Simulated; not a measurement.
With plane-wave PAW PBE, BN in the hexagonal phase (P6_3mc; B on 2a, B on 2b, N on 2a, N on 2b) relaxes to a = 2.559 Å, c = 8.409 Å. B on 2a has 4 nearest neighbours from 1.57 Å (tetrahedral); B on 2b has 4 nearest neighbours from 1.57 Å (tetrahedral); N on 2a has 4 nearest neighbours from 1.57 Å (tetrahedral); N on 2b has 4 nearest neighbours from 1.57 Å (tetrahedral). Against the elements it lies at -1.16 eV/atom, with no fitted shifts.

The Kohn–Sham gap is 5.50 eV (indirect). The valence maximum lies at Γ and the conduction minimum at M (3 equivalent valleys). HSE06 on the same cell gives 6.88 eV. Electrons at the band edge weigh 0.36, 0.51, 0.80 mₑ (principal values).

The bulk modulus is 371 GPa. The relaxed-ion elastic constants in GPa are C11 = 913, C12 = 131, C13 = 67.0, C33 = 984, C44 = 340. The elastic constants imply a Debye temperature near 1890 K. Perturbation theory gives ε∞ = 4.60 (xx = yy), 4.70 (zz). Letting the ions move raises it to ε0 = 6.84 (xx = yy), 7.14 (zz). Born charges are B +1.88 to +1.91, N -1.90 to -1.89 e. The phonon dispersion is stable (no imaginary branch). Without the LO–TO term the highest mode at Γ lies at 36.71 THz. Bader charges are B +2.16, N -2.17 to -2.16 e.

A made-up cell: these elements were put on the sites of a structure type. Its sites differ from those of the usual phase in this space group: another stacking or structure type. The PBE relaxation kept the symmetry of its start. The references are the lowest solids computed at this level, not always the standard phases (solids in place of the gases).

Potentials: the later of the program's two PAW sets.
